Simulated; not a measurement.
The relaxed structure here is a generated cell of SnO: the first start was made by placing the elements on the sites of a structure type, and the end was not matched to a known phase here, so it may be hypothetical. Known forms of SnO include space group No. 129.

A relaxed structure of SnO. Method: r2SCAN (plane waves to 500 eV, PAW, scalar-relativistic).

```cif
data_O2Sn2
_chemical_formula_sum 'Sn2 O2'
_space_group_name_H-M_alt 'P 1'
_space_group_IT_number 1
_cell_length_a 3.41250
_cell_length_b 3.41250
_cell_length_c 6.44693
_cell_angle_alpha 90.000
_cell_angle_beta 90.000
_cell_angle_gamma 120.000
loop_
_space_group_symop_operation_xyz
  'x, y, z'
loop_
_atom_site_label
_atom_site_type_symbol
_atom_site_fract_x
_atom_site_fract_y
_atom_site_fract_z
_atom_site_occupancy
Sn1 Sn 0.00000 0.00000 0.00000 1
Sn2 Sn 0.00000 0.00000 0.50000 1
O1 O 0.33333 0.66667 0.25000 1
O2 O 0.66667 0.33333 0.75000 1
```

### Question
Find the space group and the Wyckoff positions (tolerance 0.01 Å).

### Answer
Space group P6₃/mmc (No. 194); a = b = 3.4125 Å, c = 6.4469 Å, α = β = 90.00°, γ = 120.00°

| atom | site | symmetry | x | y | z |
|---|---|---|---|---|---|
| Sn | 2a | -3m. | 0.0000 | 0.0000 | 0.0000 |
| O | 2c | -6m2 | 0.3333 | 0.6667 | 0.2500 |

This is the NiAs type.

### Question
Give the shortest distances between elements (the closest pairs, up to four, under 3.6 Å).

### Answer
O–Sn 2.55 Å; Sn–Sn 3.22 Å; O–O 3.41 Å.

| Property | Result |
|---|---|
| Volume per atom | 16.25 Å³ |
| Density | 6.88 g/cm³ |
| Band gap | no gap (metallic) |
| Density of states at the Fermi level | about 0.11 states/eV/atom (0.05 eV Fermi–Dirac broadening, 16×16×7 k-mesh) |

No spin polarisation in the result.

The run could not lower the symmetry of its start; a shaken copy of this end point relaxes with r2SCAN to P4/nmm (No. 129), 0.70 eV/atom lower.
